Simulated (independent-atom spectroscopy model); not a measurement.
## Ion backscattering of SiTc

Material: SiTc, density 7.896 g/cm³ (from a DFT-relaxed cell). Calculated for a thin film: kinematic factor at the mean atomic weight, Rutherford cross section in the laboratory frame with L'Ecuyer screening, area = atoms × cross section. Energy loss, isotope splitting and nuclear resonances are left out, resolution is ideal, and atoms about as light as the ion give no peak.

Conditions: 0.3 MeV ¹H ions, scattering angle 120°.

```tsv
energy (keV)	assignment	relative intensity	kinematic factor	cross section (b/sr)
269.4	Si	10.8	0.8979	4.98
290.9	Tc	100.0	0.9696	46.1
```
